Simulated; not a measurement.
Values for one crystal, relaxed and computed with HSE06 (plane waves, PAW); other levels are named.

* **Volume per atom**: 11.66 Å³
* **Band gap**: 3.03 eV (smallest direct gap 3.03 eV)
* **Valence-band maximum**: at T
* **Conduction-band minimum**: at Γ
* **Pressure derivative B′**: 4.4
* **Bulk modulus (Birch–Murnaghan fit)**: 180 GPa
* **Gap with spin–orbit coupling**: 3.02 eV (at the special points and the edges found without it)

Q: Which of these materials gives this?
A) ZnInGaO4, R3m (Pearson symbol hR7)
B) BaO, rock salt
C) MnO2, rutile
D) GaSb, wurtzite

A: A, ZnInGaO4, R3m (Pearson symbol hR7)

The cell was relaxed with HSE06 under the symmetry of its start. The hybrid was solved on a coarse mesh, the path and, where they were found, the r²SCAN edge points; its band edges are the extreme levels among these. Scalar-relativistic: spin–orbit coupling is off unless named, which matters more the heavier the elements.

Potentials: the later of the program's two PAW sets.
